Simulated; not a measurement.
How far is this TaTiSi4 from the hull?

Computed with DFT PBE, scalar-relativistic, plane waves, PAW. Settings: cutoff 420 eV, Γ-centred meshes spaced at most about 0.3 Å⁻¹, and about 0.25 Å⁻¹ or finer for metals (2π included), Gaussian smearing. No spin polarisation.

The zero of energy is the elements' standard structures at the same level; no fitted shifts are applied.

Temperature and zero-point effects are left out. These runs have no spin–orbit coupling, which can matter for Ta.

The competitors are the elements and 10 reference phases of this chemical system (from databases or known types, among them Ta2Si, Ta3Si, Ta5Si3, TaSi2, TaTi, TaTi3, Ti5Si3, Ti5Si4), relaxed at the same level; other known phases may be missing.

The candidate was reached from: Ti/Ta ordered on a cell of TiSi2.

```xyz
6
Lattice="3.5918 0.0000 0.0000 0.0000 1.7791 6.8921 0.0000 -1.7791 6.8921" Properties=species:S:1:pos:R:3 pbc="T T T"
Ti    1.7959    0.0000    1.4394
Ta    0.0000    0.0000   12.3045
Si    1.7959    0.0000    6.1498
Si    0.0000    0.0000    7.7729
Si    1.7959    0.0000   10.2935
Si    0.0000    0.0000    3.3926
```

**Question.** Is it stable, and against what?

**Answer.** Not stable. Its formation energy is -0.423 eV/atom. The lowest competing mixture at this composition is this:

| phase | space group | source | share of atoms | ΔE_f (eV/atom) |
| --- | --- | --- | --- | --- |
| TaSi2 | P6_422 (No. 181) | COD | 0.5000 | -0.479 |
| TiSi2 | Cmcm (No. 63) | Materials Project | 0.5000 | -0.566 |

The mixture lies at -0.522 eV/atom, and the candidate lies 99 meV/atom above it (100 meV/atom from unrounded values). The candidate matches no cell in the subsets of the Crystallography Open Database and the Materials Project at hand. It is metastable at best. Whether it is a true minimum wasn't tested by phonons. 
